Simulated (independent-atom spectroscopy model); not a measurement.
# Angle-resolved photoemission from 1.6 nm Pd on MgO

Calculated: angle-resolved photoelectron peak ratio of a uniform film on a substrate, with effective attenuation lengths from TPP-2M inelastic mean free paths (nominal band gaps) corrected for elastic scattering by the single-scattering albedo, Dirac-Hartree-Slater cross sections, magic-angle geometry in the dipole approximation. Angles are from the surface normal. Film Pd (11.31 g/cm³) on MgO (3.58 g/cm³), photon energy 1486.7 eV, peaks Pd 3d5/2 (film) and Mg 1s (substrate).

Attenuation lengths: 1.24 nm for the film peak in the film, 0.361 nm for the substrate peak in the film and 0.545 nm in the substrate.

The ratio is R = R∞·[1 − exp(−d/(L_f cos θ))]/exp(−d/(L_s cos θ)), with L_f and L_s the first two lengths and R∞ = 2.220 the ratio of the bulk signals, which holds the third.

```tsv
emission angle (°)	film/substrate ratio
0	136
10	147
20	186
30	289
```
